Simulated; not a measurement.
According to the unnamed program at the PBE level (PAW), CoLi7Nb7O24Ti in the triclinic phase (P1; Pearson symbol aP40) relaxes to a = 5.550 Å, b = 9.167 Å, c = 9.173 Å, α = 68.8°, β = 85.4°, γ = 85.6°. Against the elements it lies at -2.49 eV/atom, with no fitted shifts.

It is gapped at this level: 0.59 eV (smallest direct gap 0.59 eV). The magnetic state found is ferromagnetic. The net moment is 0.07 μB per atom.

Bader charges are Co +1.30, Li +0.90, Nb +2.73 to +2.75, O -1.23 to -1.19, Ti +2.23 e.

The start of the workflow was typed in or built on a structure type; neither database checked (COD, Materials Project) lists it. Its standing as an ambient phase is unchecked. The cell was relaxed with PBE; whether a distortion lowers the energy is not shown. Magnetic state: ferromagnetic, the only order run, not a proven ground state. No Hubbard U is applied. The references are the lowest solids computed at this level, not always the standard phases (solids in place of the gases). Scalar-relativistic: spin–orbit coupling is off unless named, which matters more the heavier the elements.

Potentials: the later of the program's two PAW sets.
